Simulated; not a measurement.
The relaxed structure here is a generated cell of GaCo: the first start was made by a random draw of sites in a space group, and the end was not matched to a known phase here, so it may be hypothetical.

A relaxed structure of GaCo. Space group I4/mmm (No. 139). All values below come from PBEsol (plane waves to 420 eV, PAW, scalar-relativistic).

```xyz
8
Lattice="-3.2172 3.2172 4.2244 3.2172 -3.2172 4.2244 3.2172 3.2172 -4.2244" Properties=species:S:1:pos:R:3 pbc="T T T"
Co     2.1611     0.0000     0.0000
Co     4.2734     0.0000     0.0000
Co     0.0000     2.1611     0.0000
Co     0.0000     4.2734     0.0000
Ga     0.0000     0.0000     4.2244
Ga     0.0000     3.2172     2.1122
Ga     3.2172     0.0000     2.1122
Ga     0.0000     0.0000     0.0000
```

### Question
Estimate the magnetic moment that PBEsol returns for this input.

### Answer
Net 0.56 μB/atom, ferromagnetic.

Spin state reached: ferromagnetic (net 0.56 μB/atom), from parallel starting moments; other spin orders were not run from this start.

The run could not lose the symmetry of its start, so the end can be a saddle point.
